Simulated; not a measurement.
Values for one crystal, relaxed and computed with r²SCAN (plane waves, PAW); other levels are named.

| Quantity | Result |
|---|---|
| Volume per atom | 9.22 Å³ |
| Band gap | 2.88 eV (indirect) |
| Electron effective mass with spin–orbit coupling | 0.16, 0.55, 0.91 mₑ (principal values) |
| Valence-band maximum | at T |
| Debye temperature from the elastic constants | 1110 K |
| Young's modulus | 418 GPa |
| Static dielectric constant ε0 (ions relaxed, cell fixed) | 7.55 (xx = yy), 8.16 (zz) |

Question: Which of these materials gives this?
(A) B6As, R-3m (B on 18h, B on 18h, As on 6c)
(B) BAs, zinc blende
(C) Al4C3, R-3m (Al on 6c, Al on 6c, C on 6c, C on 3a)
(D) InGaAs2, R3m (In on 3a, Ga on 3a, As on 3a, As on 3a)

Answer: A, B6As, R-3m (B on 18h, B on 18h, As on 6c)

The workflow started from a Materials Project entry (that database holds measured and hypothetical structures alike); the Crystallography Open Database copy checked does not list it. Whether it is the stable phase at ambient conditions was not checked. The r²SCAN relaxation kept the symmetry of its start; of distortions, only those at the zone centre were tested. Spin–orbit coupling is left out wherever it is not named.

Potentials: the later of the program's two PAW sets.
